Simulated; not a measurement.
GaAs (zinc blende, F-43m) under volume change, r²SCAN (plane waves, PAW), scaled uniformly.

```csv
V (Å³/atom),E − E(relaxed) (meV/atom),P (GPa),gap on the k-mesh (eV)
20.696,49.6,8.47,1.57
21.379,20.8,5.17,1.47
22.061,4.9,2.37,1.21
22.743,0.0,0.01,0.96
23.426,4.4,-1.99,0.73
24.108,16.5,-3.68,0.50
24.790,35.3,-5.11,0.29
```

### Question
What does a third-order Birch–Murnaghan fit give for V₀, B₀ and B′?

### Answer
V₀ = 22.75 Å³/atom, B₀ = 72.3 GPa, B′ = 4.6.

### Question
Read from the table how the gap responds to pressure near equilibrium. Does the same slope hold up to the highest pressure?

### Answer
Near equilibrium the gap opens steeply under pressure, from 0.73 eV at -1.99 GPa to 1.21 eV at 2.37 GPa. The slope doesn't hold: from 5.17 to 8.47 GPa the gap grows only from 1.47 to 1.57 eV (all for the gap sampled on this mesh).

The r²SCAN relaxation kept the symmetry of its start. Scalar-relativistic: spin–orbit coupling is off unless named, which matters more the heavier the elements.

Potentials: the later of the program's two PAW sets.
